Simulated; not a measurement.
ScAs₄Ge₂:
```
CELL_PARAMETERS angstrom
      3.79375     0.00000     0.00000
     -1.89687     3.28548     0.00000
      0.00000     0.00000    46.00000
ATOMIC_POSITIONS crystal
  As 0.33333 0.66667 0.39047
  Ge 0.66667 0.33333 0.41457
  As 0.66667 0.33333 0.46618
  Sc 0.00000 0.00000 0.50000
  As 0.33333 0.66667 0.53382
  Ge 0.33333 0.66667 0.58543
  As 0.66667 0.33333 0.60953
```
The layer is periodic in x and y and isolated along z.

Relaxed with r²SCAN+D4. Special points in fractions of this cell's reciprocal vectors: Γ (0.000, 0.000, 0.000); M (0.500, 0.000, 0.000); K (0.333, 0.333, 0.000).

List the band energies nearest the Fermi level at these points for plane-wave PAW r²SCAN+D4.

In eV from the Fermi level; about four levels below and three above (degenerate sets whole), none deeper than 8.9 eV; points with the same levels are listed once.

```tsv
k	below	above
Γ	-0.72 -0.72 -0.41 -0.41	1.28 1.48 1.48
M	-2.45 -1.76 -0.94 -0.70	0.08 0.96 1.62
K	-2.48 -1.35 -1.23 -1.23	2.19 2.19 3.05
```

Space group P-3m1 (MA2Z4 (octahedral core, outer Z over the far inner Z)-type). The layer was typed in or built on a layer type; whether it exists free-standing was not checked. The r²SCAN+D4 relaxation kept the symmetry of its start; whether a distortion lowers the energy is not shown. The workflow began spin-polarised and lost its moments. The levels are those of the non-magnetic state. The cell computed holds one Sc atom, so antiferromagnetic order between Sc atoms was not within reach. Scalar-relativistic: spin–orbit coupling is off unless named, which matters more the heavier the elements.

Potentials: the later of the program's two PAW sets.
